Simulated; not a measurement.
Relaxed-ion elastic tensor of KTaO3 (cubic perovskite, space group No. 221) in GPa (Voigt order), DFT-PBEsol with PAW potentials; density 7.04 g/cm³, 12.65 Å³ per atom.

```
      1     2     3     4     5     6
-  ----  ----  ----  ----  ----  ----
1   455  78.2  78.2   0.0   0.0   0.0
2  78.2   455  78.2   0.0   0.0   0.0
3  78.2  78.2   455   0.0   0.0   0.0
4   0.0   0.0   0.0  99.9   0.0   0.0
5   0.0   0.0   0.0   0.0  99.9   0.0
6   0.0   0.0   0.0   0.0   0.0  99.9
```

### Question
Is the crystal mechanically stable?

### Answer
Yes: the smallest eigenvalue of C is 99.9 GPa.

### Question
Work out the Voigt, Reuss and Hill averages.

### Answer
K_V = 204, K_R = 204, K_H = 204; G_V = 135, G_R = 123, G_H = 129 GPa.

### Question
Give Young's modulus, Poisson's ratio, Pugh's ratio and the universal anisotropy index.

### Answer
E = 9KG/(3K + G) = 320 GPa; ν = 0.24; K/G = 1.58 (brittle by the Pugh limit of 1.75); A_U = 5G_V/G_R + K_V/K_R − 6 = 0.50.

### Question
Estimate the sound speeds and the Debye temperature.

### Answer
v_l = √((K + 4G/3)/ρ) = 7310 m/s, v_t = √(G/ρ) = 4280 m/s, mean 4750 m/s; Θ = (h/k)(3n/4πV)^(1/3) v_m = 607 K.

### Question
Give the Zener ratio and Young's modulus along [100], [110] and [111].

### Answer
A = 2C44/(C11 − C12) = 0.53; 1/E = S11 − 2(S11 − S12 − S44/2)Γ with Γ = 0, 1/4, 1/3 gives 432, 286, 258 GPa.

Space group Pm-3m (cubic perovskite). The PBEsol relaxation kept the symmetry of its start. No spin polarisation was allowed. Scalar-relativistic: spin–orbit coupling is off unless named, which matters more the heavier the elements.

Potentials: the earlier of the program's two PAW sets. The files were generated under PBE; for other functionals the program regenerates the frozen cores, and for LDA and PBEsol the local potential too.
